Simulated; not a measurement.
HfO$_{2}$ (fluorite), relaxed with HSE06 (plane waves, PAW): a = 5.0566 Å, b = 5.0566 Å, c = 5.0566 Å, α = 90.00°, β = 90.00°, γ = 90.00°.

* **gap (eV)**: 5.41
* **B₀ by P(V) fit (GPa)**: 271

### Question
The same phase is relaxed and computed with LDA in the same code. What are the cell and these values now?

### Answer
a = b = c = 5.002 Å, α = β = γ = 90.00°.

- gap (eV): 3.66
- B₀ by P(V) fit (GPa): 282

Not the usual ambient phase: HfO2, fluorite. Unstable at this level: HfO2, fluorite with LDA. All cells were relaxed under the symmetry of their starts (and spin orders); stability against distortions was not tested throughout. Named crystals with no word on spin ran without spin polarisation. Spin–orbit coupling is left out wherever it is not named.

Potentials: the earlier of the program's two PAW sets. The files were generated under PBE; for other functionals the program regenerates the frozen cores, and for LDA and PBEsol the local potential too.

The program is a plane-wave DFT code.
